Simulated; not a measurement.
MgO (rock salt, Fm-3m) at seven volumes, the unnamed program at the r²SCAN level (PAW), scaled uniformly. One row is withheld.

| V (Å³/atom) | P (GPa) | gap on the k-mesh (eV) |
|---|---|---|
| 8.453 | 19.09 | 6.70 |
| 8.732 | 11.73 | 6.34 |
| 9.011 | 5.42 | 6.00 |
| 9.290 | 0.02 | 5.69 |
| 9.568 | -4.63 | 5.39 |
| 9.847 | ? | ? |
| 10.126 | -12.04 | 4.85 |

Fit the shown pressures and predict the withheld one.

P = (3/2)B₀(x^(7/2) − x^(5/2))[1 + (3/4)(B′ − 4)(x − 1)] with x = (V₀/V)^(2/3). Least squares on the six rows gives V₀ = 9.291 Å³/atom, B₀ = 167 GPa, B′ = 4.07. At V = 9.847, x = 0.9620 and P = -8.62 GPa. The run itself gave -8.61 GPa.

Do the same for the gap.

A parabola in y = ln(V/V₀) gives E_g = 5.69 + (-10.2)y + (6)y² eV; at y = 0.0581 that is 5.11 eV. The run gave 5.11 eV.

The r²SCAN relaxation started from a generated orthorhombic cell of eight atoms, not from rock salt, and ended in rock salt. The volume moved by -16 % on the way.

Potentials: the later of the program's two PAW sets.
